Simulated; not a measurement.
Input:

Input:
```yaml
crystal:
  lattice:
    - [4.3001660183, 0.0, 0.0]
    - [-2.1500830092, 3.7240530123, 0.0]
    - [0.0, 0.0, 3.8658407117]
  atoms:
    - { symbol: La, position: [0.0, 0.0, 0.0] }
    - { symbol: Cu, position: [0.3333333333, 0.6666666667, 0.5] }
    - { symbol: Cu, position: [0.6666666667, 0.3333333333, 0.5] }
kpoints:
  mp_grid: { grid: [11, 11, 11] }
  band_path:
    path:
      - [[0.0, 0.0, 0.0], [0.5, 0.0, 0.0], [0.3333333333, 0.3333333333, 0.0], [0.0, 0.0, 0.0], [0.0, 0.0, 0.5], [0.5, 0.0, 0.5], [0.3333333333, 0.3333333333, 0.5], [0.0, 0.0, 0.5]]  # Γ-M-K-Γ-A-L-H-A
      - [[0.5, 0.0, 0.5], [0.5, 0.0, 0.0]]  # L-M
      - [[0.3333333333, 0.3333333333, 0.5], [0.3333333333, 0.3333333333, 0.0]]  # H-K
    npoints: 12
hamiltonian:
  xc: r2scan
  pseudopotentials: { kind: paw }
scf:
  n_extra_bands: 8
  convergence: { dr2_threshold: 0.0000000001 }
  occupations: { method: gaussian, width: 0.1 }
checkpoint: { write: metal.run }
output:
  forces: true
  stress: true
  eigenvalues: true
  cutoff_correction: 700 eV
  dos:
    e_range: [-15.0, 12.0]
    de: 0.05
    nscf_kmesh: { grid: [17, 17, 16] }
    projected: { site_lists: { cell: [Cu, La] } }
```

Output (shortened):

```
La: projections on atomic orbitals take those of the free atom [Kr 4d10] 4f0 5s2 5p6 5d1 6s2, of charge +0.00 (hamiltonian.pseudopotentials.projection_atoms) …
Pseudopotential: La, paw, valence charge 11
Pseudopotential: Cu, paw, valence charge 19
Functional definition: r2SCAN
Crystal: 3 atoms, lattice volume = 61.908 Å³
Basis set: ecut = 500 eV, 1569 PW (Γ), exchange–correlation on 128×128×120 points (64 copies of the dense FFT grid, shifted against one another)
Bands: 33, of which v1, the nominal top of the filled ones, is band 25 counted from 1 (24 counted from 0)
Symmetry: 24 space group operations
Space group: P6/mmm (ITA 191), of the structure as read, at distance tolerance 4.0e-5 Å
k-points: 96 of 1331
SCF iter   1: F=—  HF=-19527.764577 eV  |F-HF|=—  |Δ(HF+E_count)|=         —  Δρ=3.27e-2  dr2=5.31e-1  dr2_τ=6.66e-3  ethr=1.77e-3  ⟨swp⟩=5.0  Hψ=10506  notcnv=0
preconditioner: auto → Kerker (q_TF=auto, 2.624 Å⁻¹)
SCF iter   2: F=—  HF=-19527.806613 eV  |F-HF|=—  |Δ(HF+E_count)|=   4.20e-2  Δρ=2.25e-2  dr2=1.50e-1  dr2_τ=3.46e-3  ethr=1.08e-3  ⟨swp⟩=2.5  Hψ=5691  notcnv=0  defer=254
SCF iter   3: F=—  HF=-19527.757182 eV  |F-HF|=—  |Δ(HF+E_count)|=   4.94e-2  Δρ=7.96e-3  dr2=5.94e-2  dr2_τ=2.16e-4  ethr=3.05e-4  ⟨swp⟩=2.0  Hψ=4647  notcnv=0  defer=254
SCF iter   4: F=—  HF=-19527.745403 eV  |F-HF|=—  |Δ(HF+E_count)|=   1.18e-2  Δρ=2.18e-3  dr2=2.42e-3  dr2_τ=7.45e-5  ethr=1.21e-4  ⟨swp⟩=2.0  Hψ=4408  notcnv=0  defer=254
SCF iter   5: F=—  HF=-19527.746597 eV  |F-HF|=—  |Δ(HF+E_count)|=   1.19e-3  Δρ=9.31e-4  dr2=1.34e-3  dr2_τ=5.27e-6  ethr=4.94e-6  ⟨swp⟩=2.0  Hψ=3954  notcnv=0  defer=254
SCF iter   6: F=—  HF=-19527.746580 eV  |F-HF|=—  |Δ(HF+E_count)|=   1.73e-5  Δρ=8.14e-4  dr2=5.92e-4  dr2_τ=1.15e-6  ethr=2.74e-6  ⟨swp⟩=2.6  Hψ=4384  notcnv=0  defer=254
SCF iter   7: F=—  HF=-19527.746534 eV  |F-HF|=—  |Δ(HF+E_count)|=   4.65e-5  Δρ=2.88e-4  dr2=9.06e-5  dr2_τ=6.04e-7  ethr=1.21e-6  ⟨swp⟩=1.7  Hψ=2991  notcnv=0  defer=254
SCF iter   8: F=—  HF=-19527.746524 eV  |F-HF|=—  |Δ(HF+E_count)|=   9.48e-6  Δρ=2.98e-5  dr2=1.06e-6  dr2_τ=9.28e-9  ethr=1.85e-7  ⟨swp⟩=2.0  Hψ=4008  notcnv=0  defer=254
SCF iter  13: F=-19527.746527 eV  HF=-19527.746527 eV  |F-HF|=1.09e-11  |Δ(HF+E_count)|=  1.46e-11  Δρ=1.11e-7  dr2=1.42e-11  dr2_τ=1.82e-13  ethr=1.00e-12  ⟨swp⟩=4.0  Hψ=10132  notcnv=0
SCF 1 converged in 13 iterations: F = -19527.746527 eV  dr2 = 1.42e-11
NSCF: frozen V_eff on 111 k-points
NSCF: frozen V_eff on 297 k-points
SCF converged after 13 iterations
Free energy (F): -19527.746527 eV
Harris-Foulkes:  -19527.746527 eV  (|F-HF|=1.09e-11)
Internal energy: -19527.739175 eV  (E = F + TS)
E sigma→0 (E₀):  -19527.742851 eV
Entropy (-TS):   -0.007352 eV (-2.451 meV/atom)
Estimated correction to a cutoff of 700 eV: -0.003837 eV
Fermi energy:    12.997450 eV
--- Per-component energies (eV) ---
  E_band       = -946.640788
  E_kinetic    = 791.875885
  E_local      = -11012.505054  (includes V_loc(G=0)·N_el)
  E_nonlocal   = 878.978628
  E_hartree    = 4908.076186
  E_xc         = -298.988258
  E_vxc        = -409.463668  (∫ρ·V_xc dr)
  E_paw        = -8790.147422  (= ΣΔE_a)
  E_vpaw       = -1038.413962  (= ΣTr[D̂ρ^β])
  E_aug_tail   = 0.000307  (compensation charges beyond the density's cutoff)
  E_vtau       = 26.734614  (kinetic-family band-sum trace: ∫τ·v_τ [+ j·A + Jᵃ·Aᵃ] dr)
  E_ewald      = -6004.495743
  E_core_change = -0.533704  (= ΣΔE_core)
  E_smearing   = -0.007352  (= −TS)
  E_closure    =  0.000000  (closes the sum)
  Σ components = -19527.746527   (vs F -19527.746527, Δ=0.00e0)
  [band-id]    e_kinetic+e_local+e_nonlocal+2·e_hartree+e_vxc+e_vpaw+e_augmentation_tail+e_vtau = -946.640879   (vs E_band -946.640788, Δ=-9.15e-5)
--- Forces (eV/Å), atoms counted from 1 ---
  atom   1  La     0.00000000     0.00000000     0.00000000
  atom   2  Cu     0.00000000     0.00000000     0.00000000
  atom   3  Cu     0.00000000     0.00000000     0.00000000
  max |Σ_I F_I| component: 2.31e-18 eV/Å
--- Stress (GPa, compression-positive) ---
        0.003069       0.000000       0.000000
        0.000000       0.003069       0.000000
        0.000000       0.000000       0.004881
  P = ⅓ Tr σ = 0.0037 GPa (0.037 kbar)
--- Band table (eV; the first three rows and the last of 96) ---
  k-point 0: bands = ["-103.6719", "-103.6613", "-59.5103", "-59.4993", "-59.4976", "-59.4976", "-59.4424", "-59.4424", "-20.8489", "-4.0223", "-4.0223", "-3.9051", "6.2738", "8.9682", "9.5730", "9.5730", "9.6462", "9.6462", "9.8095", "9.8095", "10.0780", …
  k-point 1: bands = ["-103.6719", "-103.6613", "-59.5103", "-59.4993", "-59.4976", "-59.4976", "-59.4424", "-59.4424", "-20.8447", "-4.0163", "-4.0163", "-3.9656", "6.4038", "9.0067", "9.5239", "9.5239", "9.6713", "9.6713", "9.7649", "9.7649", "10.1038", …
  k-point 2: bands = ["-103.6719", "-103.6613", "-59.5104", "-59.4994", "-59.4976", "-59.4976", "-59.4424", "-59.4424", "-20.8335", "-4.1232", "-4.0003", "-4.0003", "6.7669", "9.1129", "9.4354", "9.4354", "9.6603", "9.6603", "9.6981", "9.6981", "10.1744", …
  k-point 95: bands = ["-103.6671", "-103.6660", "-59.5056", "-59.5044", "-59.5030", "-59.4736", "-59.4665", "-59.4370", "-20.7676", "-4.4606", "-4.2271", "-4.1609", "8.5447", "8.9636", "9.1590", "9.2490", "9.8214", "9.9354", "10.1703", "10.2438", "10.2999", …
```

Cost: around 40 core-seconds (rough) on shared cores.

The first step of the workflow began from a Materials Project structure, measured or hypothetical; the Crystallography Open Database files this formula in space group No. 191, but the cells were not matched. Whether it is the stable phase at ambient conditions was not checked. Symmetry was held in the r²SCAN relaxation; its stability against distortions is not shown here. The run is not spin-polarised. Spin–orbit coupling is left out wherever it is not named.

Potentials: the later of the program's two PAW sets.

The program is a plane-wave DFT code.
